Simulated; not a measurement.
## Data sheet: Li$_{3}$Sb (DFT)

Li3Sb:
```yaml
crystal:
  lattice:
    - [4.67884, 0.00000, 0.00000]
    - [-2.33942, 4.05200, 0.00000]
    - [0.00000, 0.00000, 8.32995]
  atoms:
    - { symbol: Li, position: [0.33333, 0.66667, 0.91230] }
    - { symbol: Li, position: [0.66667, 0.33333, 0.08770] }
    - { symbol: Li, position: [0.66667, 0.33333, 0.41230] }
    - { symbol: Li, position: [0.33333, 0.66667, 0.58770] }
    - { symbol: Li, position: [0.00000, 0.00000, 0.25000] }
    - { symbol: Li, position: [0.00000, 0.00000, 0.75000] }
    - { symbol: Sb, position: [0.66667, 0.33333, 0.75000] }
    - { symbol: Sb, position: [0.33333, 0.66667, 0.25000] }
```

Space group P6_3/mmc (No. 194); conventional cell a = b = 4.679 Å, c = 8.330 Å, α = β = 90.00°, γ = 120.00°.

Method: DFT-r²SCAN with PAW potentials. The cell and atoms are relaxed at this level. Other levels are named where they apply.

### Cell and energy

- Volume per atom = 19.74 Å³
- Density = 3.00 g/cm³
- Formation energy from the elements (no fitted shifts) = -0.74 eV/atom

### Electronic structure

- Band gap = 0.86 eV (indirect)
- Valence-band maximum = at Γ
- Conduction-band minimum = at K (2 equivalent valleys)
- Smallest direct gap on the standard path = 2.33 eV
- Electron effective mass = 0.24, 0.33, 0.33 mₑ (principal values)
- Electron effective mass with spin–orbit coupling = 0.24, 0.33, 0.33 mₑ (principal values)
- Hole effective mass, band 1 of 2 at the edge = 1.5 along x, 1.9 along z (mₑ)
- Hole effective mass, band 2 of 2 at the edge = 0.19 along x, 1.9 along z (mₑ)
- Hole effective mass with spin–orbit coupling = 0.26, 0.26, 1.8 mₑ (principal values)
- HSE06 gap on the r²SCAN cell = 0.95 eV
- Gap with spin–orbit coupling = 0.66 eV

### Mechanics

- Bulk modulus (Birch–Murnaghan fit) = 29.5 GPa
- Pressure derivative B′ = 3.8

### Charges

* **Bader charges**: Li +0.86 to +0.87, Sb -2.59 e

The first step of the workflow began from a Materials Project structure, measured or hypothetical; the Crystallography Open Database files this formula in space group No. 194, but the cells were not matched. Whether it is the stable phase at ambient conditions was not checked. The cell was relaxed with r²SCAN under the symmetry of its start; its stability against distortions is not shown here. The references are the lowest solids computed at this level, not always the standard phases. Spin–orbit coupling is left out wherever it is not named.

Potentials: the later of the program's two PAW sets.
